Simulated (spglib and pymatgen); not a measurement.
Space group P-3m1 (No. 164); a = b = 4.513 Å, c = 7.740 Å, α = β = 90.00°, γ = 120.00°

```
atom  site  symmetry       x       y       z
----  ----  --------  ------  ------  ------
Sr      1a      -3m.  0.0000  0.0000  0.0000
Zn      2d       3m.  0.6667  0.3333  0.3662
Sb      2d       3m.  0.3333  0.6667  0.2720
```

Question: List all atoms of the conventional cell.

Answer: 5 atoms, in fractional coordinates:

```tsv
atom	x	y	z
Sr	0.0000	0.0000	0.0000
Zn	0.3333	0.6667	0.6338
Zn	0.6667	0.3333	0.3662
Sb	0.3333	0.6667	0.2720
Sb	0.6667	0.3333	0.7280
```

The structure is the DFT-relaxed one (GGA, GGA+U or r2SCAN) of Materials Project entry mp-7431. By spglib and pymatgen, symprec 0.01 Å.
